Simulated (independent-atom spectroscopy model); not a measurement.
Ion backscattering of Ca₃Cd₈Pt₄

Material: Ca₃Cd₈Pt₄, density 9.223 g/cm³ (from a DFT-relaxed cell). Simulated ion backscattering from a thin film (Rutherford cross sections with L'Ecuyer screening, mean atomic weights, no energy loss or resonances); ideal resolution, and atoms about as light as the ion give no peak.

Conditions: 1 MeV ⁴He ions, scattering angle 160°.

| energy (keV) | assignment | relative intensity | kinematic factor | cross section (b/sr) |
| --- | --- | --- | --- | --- |
| 678 | Ca | 5.0 | 0.6779 | 2.15 |
| 871 | Cd | 76.8 | 0.8709 | 12.4 |
| 923 | Pt | 100.0 | 0.9235 | 32.4 |
